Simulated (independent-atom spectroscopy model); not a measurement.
## Ion backscattering of HoCuSb₂

Material: HoCuSb₂, density 8.714 g/cm³ (from a DFT-relaxed cell). Calculated for a thin film: kinematic factor at the mean atomic weight, Rutherford cross section in the laboratory frame with L'Ecuyer screening, area = atoms × cross section. Energy loss, isotope splitting and nuclear resonances are left out, resolution is ideal, and atoms about as light as the ion give no peak.

Input settings:

```yaml
task: "rbs"
elements: ["Ho", "Cu", "Sb"]
counts: [1, 1, 2]
density: 8.714   # g/cm^3
ion: "H"
ion_energy: 0.2   # MeV
scattering_angle: 120   # deg
```

Conditions: 0.2 MeV ¹H ions, scattering angle 120°.

```
energy (keV)  assignment  relative intensity  kinematic factor  cross section (b/sr)
       190.7          Cu                16.6            0.9536                  47.4
       195.1          Sb               100.0            0.9755                   143
       196.4          Ho                84.5            0.9818                   241
```
